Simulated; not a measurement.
GaN, first-principles data

GaN (rock salt, Fm-3m), a = 4.220 Å, b = 4.220 Å, c = 4.220 Å, α = 90.00°, β = 90.00°, γ = 90.00°; the cell used has 2 atoms.

Space group Fm-3m (No. 225), rock salt; conventional cell a = b = c = 4.220 Å, α = β = γ = 90.00°.

Method: PBEsol (plane waves, PAW). Geometry: relaxed at this level of theory. Other levels are named where they apply.

**Cell and energy**

- Volume per atom = 9.39 Å³
- Density = 7.40 g/cm³
- Formation energy from the elements (no fitted shifts) = -0.15 eV/atom

**Electronic structure**

Band gap: 0.54 eV (indirect)
Valence-band maximum: on the K–Γ line, 53 % of the way from K
Conduction-band minimum: at X (3 equivalent valleys)
Smallest direct gap on the standard path: 2.80 eV
Electron effective mass: 0.18, 0.18, 0.47 mₑ (principal values)
Electron effective mass with spin–orbit coupling: 0.18, 0.18, 0.47 mₑ (principal values)
Hole effective mass: 0.28, 1.1, 4.3 mₑ (principal values)
Hole effective mass with spin–orbit coupling: 0.28, 1.1, 4.3 mₑ (principal values)
HSE06 gap on the PBEsol cell: 1.88 eV
Gap with spin–orbit coupling: 0.54 eV

**Mechanics**

- Bulk modulus (Birch–Murnaghan fit): 232 GPa
- Pressure derivative B′: 4.6
- Elastic constants (relaxed ions, GPa): C11 = 360, C12 = 169, C44 = 216
- Mechanical stability: stable (all eigenvalues of C positive)
- Hill bulk and shear moduli: 233 and 156 GPa
- Young's modulus: 382 GPa
- Poisson's ratio: 0.23
- Debye temperature from the elastic constants: 717 K

**Dielectric response**

Electronic dielectric constant ε∞ (DFPT): 8.21
Born charges (a third of the trace): Ga +3.57, N -3.57 e

This is a known high-pressure phase of the composition, computed here at zero pressure and temperature. The cell was relaxed with PBEsol under the symmetry of its start; whether a distortion lowers the energy is not shown. The references are the lowest solids computed at this level, not always the standard phases (solids in place of the gases). Spin–orbit coupling is left out wherever it is not named.

Potentials: the earlier of the program's two PAW sets. The files were generated under PBE; for other functionals the program regenerates the frozen cores, and for LDA and PBEsol the local potential too.
